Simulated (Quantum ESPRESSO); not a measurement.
## Electric field gradients in LiHF₂

```
CELL_PARAMETERS angstrom
      1.46698     0.84696     4.36669
     -1.46698     0.84696     4.36669
      0.00000    -1.69393     4.36669
ATOMIC_POSITIONS crystal
  Li 0.00000 0.00000 0.00000
  H  0.50000 0.50000 0.50000
  F  0.41331 0.41331 0.41331
  F  0.58669 0.58669 0.58669
```
Geometry: a computed entry of the Materials Project; it was not checked against measured cells. It is LiHF2 in R-3m; whether this form has been observed was not checked. Stability against distortions was not tested.

Convention: |Vzz| is the largest principal value, η_Q = (Vxx − Vyy)/Vzz, |C_Q| = |eQVzz/h|. Cores are frozen. Against all-electron runs on small test molecules, this scheme's |Vzz| missed by −3 to +1 % on H, −6 to +4 % (−29 % in KF) on F.

Quadrupole moments taken as inputs (sizes, barn, from the tables of PySCF and pymatgen): ⁷Li 0.0401, ²H 0.00286.

### Question
What do the calculations give at each independent site (field gradients by a PBE PAW density (pw.x of a modified build of Quantum ESPRESSO, JTH datasets) with the all-electron reconstruction of Petrilli and co-workers, 30 Ha, k-mesh 9×9×9 through Γ)?

### Answer
```csv
site,site symmetry,Vzz (10²¹ V/m²),η_Q,∣C_Q∣ (MHz)
Li (atom 1),-3m,under 0.2,–,under 0.19 (⁷Li)
H (atom 2),-3m,0.90,0.00,0.062 (²H)
"F (atoms 3, 4)",3m,10.53,0.00,–
```
